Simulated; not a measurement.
## Pressure against volume in Al3Ga

The structure comes from a generated guess, relaxed at this level; another structure or a mixture of phases may lie lower.

The calculation used an electronic-structure code, DFT PBE, scalar-relativistic, plane waves, PAW. Plane waves to 420 eV, a 16×10×10 mesh through Γ for the 4-atom cell and 0.10 eV Gaussian smearing; no spin polarisation.

```xyz
4
Lattice="2.8691 -4.1048 0.0000 2.8691 4.1048 0.0000 0.0000 0.0000 2.8689" Properties=species:S:1:pos:R:3 pbc="T T T"
Al    1.4345    2.0524    1.4345
Al    2.8691    0.0000    0.0000
Al    1.4345   -2.0524    1.4345
Ga    0.0000    0.0000    0.0000
```

The cell was set to several volumes, with shape and atoms relaxed at each where symmetry leaves them free. Pressure is positive in compression, and energies count from the lowest row. No row has a gap on its mesh.

```
row  V (Å³/atom)  P (GPa)  ΔE (meV/atom)
  1       14.866    11.86           66.6
  2       15.373     8.10           35.2
  3       15.880        ?              ?
  4       16.386     2.26            3.5
  5       16.893     0.00            0.0
  6       17.400    -1.89            3.1
  7       17.907    -3.47           11.7
  8       18.583    -5.18           30.1
```

Question: Find B = −V·ΔP/ΔV from rows 4 and 6 and from rows 1 and 2, and from the two its slope B′ and its value B0 at zero pressure.

Answer: Rows 4 and 6 give −(16.386 + 17.400)/2 × (-1.89 − (2.26))/(17.400 − 16.386) = 69.1 GPa at a mean pressure of 0.18 GPa. Rows 1 and 2 give −(14.866 + 15.373)/2 × (8.10 − (11.86))/(15.373 − 14.866) = 112.1 GPa at a mean pressure of 9.98 GPa. So B′ = (112.1 − 69.1)/(9.98 − (0.18)) = 4.39 and B0 = 69.1 − 4.39 × (0.18) = 68.3 GPa. A third-order Birch–Murnaghan fit to all the energies gives B0 = 68.6 GPa and B′ = 4.8.

Question: Estimate the pressure and energy of row 3.

Answer: From row 5, V0 = 16.893 × (1 + (0.00)/68.3) = 16.893 Å³/atom. Murnaghan's form P = (B0/B′)·[(V0/V)^B′ − 1] gives (68.3/4.39) × [(16.893/15.880)^4.39 − 1] = 4.85 GPa; the computed pressure is 4.93 GPa, so the estimate is off by -0.08 GPa. The work of compression from row 4, with the mean of the two pressures, gives ΔE = 3.5 + (4.85 + 2.26)/2 × (16.386 − 15.880)/160.2 × 1000 = 14.7 meV/atom (1 eV/Å³ = 160.2 GPa); the computed value is 14.7 meV/atom.

All volumes keep the k mesh of the relaxed cell. This cell was reached by moving the atoms of another relaxed cell at random and relaxing again, last within the group found; it had no such test of its own.

Wall-clock times with 4 atoms in the input, where recorded: PBE fixed-volume relaxation (7 runs), 42 to 83 s each; PBE cell relaxation, 7.6 min. They ran on one thread of Intel Xeon 6975P-C (Granite Rapids). Launch command: `dft run input.yaml --threads 1 --pin off --max-ram 2560MiB --backend cpu --events-out ev --progress --plain --runs-dir out`. This isn't a like-for-like benchmark. The hosts were shared, and the program was a development build.
